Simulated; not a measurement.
PbI₂ (space group P3m1)

```
CELL_PARAMETERS angstrom
      4.55588     0.00000     0.00000
     -2.27794     3.94551     0.00000
      0.00000     0.00000    20.99421
ATOMIC_POSITIONS crystal
  Pb 0.00000 0.00000 0.33335
  Pb 0.66667 0.33333 0.66709
  Pb 0.66667 0.33333 0.99960
  I  0.33333 0.66667 0.57700
  I  0.33333 0.66667 0.90950
  I  0.66667 0.33333 0.42343
  I  0.00000 0.00000 0.08966
  I  0.00000 0.00000 0.75718
  I  0.33333 0.66667 0.24323
```

E(V) scan at fixed shape, V₀ the volume above. The atoms relax within the cell's symmetry.

Calculation: PBE-D3(BJ) (plane waves to 420 eV, PAW, scalar-relativistic). k mesh 8×8×2 (Γ-centred), Fermi-Dirac smearing 0.05 eV. Energies are smeared free energies. Stress and pressure are positive under compression. With the shape held, the modulus is that of even scaling; a crystal free to change shape is softer. PbI2 was relaxed with its symmetry unable to fall. Spin-orbit coupling is left out, though I and Pb are heavy. The zero of ΔE is the relaxed starting cell.

The scan covers V/V₀ from 0.900 to 1.100 in 11 points.

Problem. What is ΔE at V/V₀ = 1.100?

Solution. 13.9 meV/atom.

Problem. What is ΔE at V/V₀ = 0.900?

Solution. 23.8 meV/atom.

Problem. What pressure does the cell carry at V/V₀ = 0.900?

Solution. 2.09 GPa.

(A scan under strain: stresses follow from slopes of the energy per volume, elastic moduli from its curvatures.)
